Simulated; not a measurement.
A starting guess for ReS2:

```
CELL_PARAMETERS angstrom
      0.00000     3.00950     3.00950
      3.00950     0.00000     3.00950
      3.00950     3.00950     0.00000
ATOMIC_POSITIONS crystal
  Re 0.00000 0.00000 0.00000
  S  0.25000 0.25000 0.25000
  S  0.75000 0.75000 0.75000
```

What pressure does plane-wave PAW PBE find here?

-16.4 GPa.

Cell and atoms are relaxed under the start's symmetry. What changes?

The volume shrinks by 12.2 % and the energy changes by -129 meV/atom; space group Fm-3m. Structure at the end of this first relaxation, on a coarse k-mesh:
```
CELL_PARAMETERS angstrom
      0.00000     2.88123     2.88123
      2.88123     0.00000     2.88123
      2.88123     2.88123     0.00000
ATOMIC_POSITIONS crystal
  Re 0.00000 0.00000 0.00000
  S  0.25000 0.25000 0.25000
  S  0.75000 0.75000 0.75000
```

A made-up cell: these elements were put on the sites of a structure type; neither database checked (COD, Materials Project) lists it. Its standing as an ambient phase is unchecked. The PBE relaxation kept the symmetry of its start; its stability against distortions is not shown here. The run is not spin-polarised. Scalar-relativistic: spin–orbit coupling is off unless named, which matters more the heavier the elements.

Potentials: the later of the program's two PAW sets.
